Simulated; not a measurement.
### Question
PbI₂ in space group R-3m (No. 166; Pb on 3a, Pb on 3b, I on 6c, I on 6c) is relaxed with DFT-r²SCAN+D4 with PAW potentials. What lattice parameters of the conventional cell result?

### Answer
a = 4.594 Å, c = 42.851 Å.

### Question
Give the free coordinates with the occupied sites.

### Answer
In one choice of origin and axes:

```tsv
atom	site	symmetry	x	y	z
Pb	3a	-3m	0.0000	0.0000	0.0000
Pb	3b	-3m	0.0000	0.0000	0.5000
I	6c	3m	0.0000	0.0000	0.1230
I	6c	3m	0.0000	0.0000	0.2897
```

### Question
Is it a metal or does it have a gap at this level?

### Answer
A gap of 2.68 eV, direct.

The workflow started from a Materials Project entry (that database holds measured and hypothetical structures alike); the Crystallography Open Database files this formula in space group No. 166, but the cells were not matched. It is not the phase usual at ambient conditions (space group No. 164). The cell was relaxed with r²SCAN+D4 under the symmetry of its start; whether a distortion lowers the energy is not shown. Spin–orbit coupling is left out wherever it is not named.

Potentials: the later of the program's two PAW sets.
